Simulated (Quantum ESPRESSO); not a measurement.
```yaml
crystal:
  lattice:
    - [2.54750, -1.53490, 0.00000]
    - [2.54750, 1.53490, 0.00000]
    - [-2.52694, 0.00000, 4.20152]
  atoms:
    - { symbol: Li, position: [0.00000, 0.00000, 0.00000] }
    - { symbol: H, position: [0.00000, 0.00000, 0.50000] }
    - { symbol: F, position: [0.20980, 0.20980, 0.75070] }
    - { symbol: F, position: [0.79020, 0.79020, 0.24930] }
```
Geometry: a computed entry of the Materials Project; it was not checked against measured cells. It is LiHF2 in C2/m; whether this form has been observed was not checked. Stability against distortions was not tested. Forces on the atoms reach 0.13 eV/Å at this level.

A lattice sum over point charges, one formal value an element (Li +1, H +1, F -1), with no Sternheimer factor, costs far less than a self-consistent run. Taken along the main axis of each site's self-consistent tensor, it gives:

```csv
site,"V along that axis, point charges (a.u.)"
H (atom 2),-0.377
"F (atoms 3, 4)",0.169
```

Q: How do the values of a PBE PAW density (pw.x of a modified build of Quantum ESPRESSO, JTH datasets) with the all-electron reconstruction of Petrilli and co-workers compare?

A: 
```csv
site,"Vzz, PAW (a.u.)",PAW over point charges
H,0.088,-0.2
F,1.079,6.4
```
Along that axis the sign differs on H.  Cores are frozen. Against all-electron runs on small test molecules, this scheme's |Vzz| missed by −3 to +1 % on H, −6 to +4 % (−29 % in KF) on F.
